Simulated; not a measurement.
# How far is this Ga3B2As from the hull?

Computed with DFT PBE, scalar-relativistic, plane waves, PAW. Settings: cutoff 420 eV, Γ-centred meshes spaced at most about 0.3 Å⁻¹, and about 0.25 Å⁻¹ or finer for metals (2π included), Gaussian smearing. No spin polarisation.

The zero of energy is the elements' standard structures at the same level; no fitted shifts are applied.

Temperature and zero-point effects are left out. The reference form of As is held partly by dispersion forces, which this level lacks.

The competitors are the elements and 4 reference phases of this chemical system (from databases or known types: B6As, BAs, Ga3As, GaAs), relaxed at the same level; other known phases may be missing.

The candidate was reached from: random cell.

```
CELL_PARAMETERS angstrom
3.16814 1.82913 3.38968
-3.16814 1.82913 3.38968
0.00000 -3.65826 3.38968
ATOMIC_POSITIONS crystal
Ga 0.50000 0.50000 0.00000
Ga 0.00000 0.50000 0.50000
Ga 0.50000 0.00000 0.50000
B 0.57917 0.57917 0.57917
B 0.42083 0.42083 0.42083
As 0.00000 0.00000 0.00000
```

The lowest competing mixture at this composition:

```tsv
phase	space group	source	share of atoms	ΔE_f (eV/atom)
Ga	-	element	0.3889	-0.0013
B6As	R-3m (No. 166)	Materials Project	0.3889	-0.174
GaAs	F-43m (No. 216)	COD	0.2222	-0.352
```

The lowest database cell of Ga (-0.0013) lies slightly below the reference, hence the non-zero entry.

Question: What are the hull's energy here, the candidate's formation energy and its margin?

Answer: The hull lies at -0.146 eV/atom, the weighted sum of the last column. The candidate has 0.556 eV/atom, which is 0.70 eV/atom above it. The candidate matches no cell in the subsets of the Crystallography Open Database and the Materials Project at hand. A phase this far over the hull is unlikely to be made. It holds B–B pairs (shortest 1.61 Å).
